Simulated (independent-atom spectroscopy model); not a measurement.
Angle-resolved photoemission from 1.4 nm GaN on Al₂O₃

Simulated: angle-resolved photoelectron peak ratio of a uniform film on a substrate, with effective attenuation lengths from TPP-2M inelastic mean free paths (nominal band gaps) corrected for elastic scattering by the single-scattering albedo, Dirac-Hartree-Slater cross sections, magic-angle geometry in the dipole approximation. Angles are from the surface normal. Film GaN (5.82 g/cm³) on Al₂O₃ (3.95 g/cm³), photon energy 1486.7 eV, peaks Ga 2p3/2 (film) and O 1s (substrate).

Attenuation lengths: 0.727 nm for the film peak in the film, 1.54 nm for the substrate peak in the film and 2.06 nm in the substrate.

The ratio is R = R∞·[1 − exp(−d/(L_f cos θ))]/exp(−d/(L_s cos θ)), with L_f and L_s the first two lengths and R∞ = 1.544 the ratio of the bulk signals, which holds the third.

```tsv
emission angle (°)	film/substrate ratio
0	3.28
10	3.34
20	3.54
30	3.94
40	4.65
45	5.22
50	6.04
55	7.28
```
